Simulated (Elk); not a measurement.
## Turning relativity up and down in YHg2

```
CELL_PARAMETERS angstrom
4.77100 0.00000 0.00000
-2.38550 4.13181 0.00000
0.00000 0.00000 3.53600
ATOMIC_POSITIONS crystal
Y 0.00000 0.00000 0.00000
Hg 0.33333 0.66667 0.50000
Hg 0.66667 0.33333 0.50000
```

The cell is entry 1522355 of the Crystallography Open Database, unrelaxed.

Computed with Elk 11.2.3 (with local patches); functional PBEsol, with spin–orbit coupling. Settings: a Γ-centred 8×8×9 k mesh, Fermi–Dirac smearing of 0.054 eV, R·Kmax = 7.5, lmax = 8, sphere radii Y 2.29, Hg 2.47 bohr, no spin polarisation. Methods: all-electron APW+lo with Dirac cores.

Elk adds spin–orbit coupling in a second variation, which leaves splittings of heavy p states low (gaps of thallium halides came out 0.2 eV above those of Dirac's equation). Elk's basis wasn't converged run by run.

The speed of light is multiplied by the factor in the first column at a fixed cell: 100 is the non-relativistic limit, and factors under 1 make relativity stronger than in nature. Core levels are depths below the Fermi level (valence top where gapped).

```tsv
c/c0	Hg 5s (eV)	Hg 4p splitting (eV)	sphere electrons − Z, Hg
1	115.8	104.24	?
1.15	108.1	73.31	-1.812
2	95.1	21.15	-1.864
5	90.6	3.21	-1.881
100	89.8	0.01	-1.884
```

**Question.** Give the missing entry: row "1", column "sphere electrons − Z, Hg".

**Answer.** -1.778.

**Question.** How does the Hg 4p splitting scale with c?

**Answer.** From c/c0 = 1 to 5 it falls from 104.24 to 3.21 eV, a power of c^-2.16. First-order theory gives c^−2; the excess comes from higher orders in (Z/c)², which pull the p1/2 state in.

Run times: 5 timed runs behind this (inputs of 3 atoms) took 5.4 to 6.8 min of wall time each (median 6 min), on one thread of Intel Xeon 6975P-C (Granite Rapids). Launch command: `OMP_NUM_THREADS=1 elk`. The hosts were shared, so the times are rough.
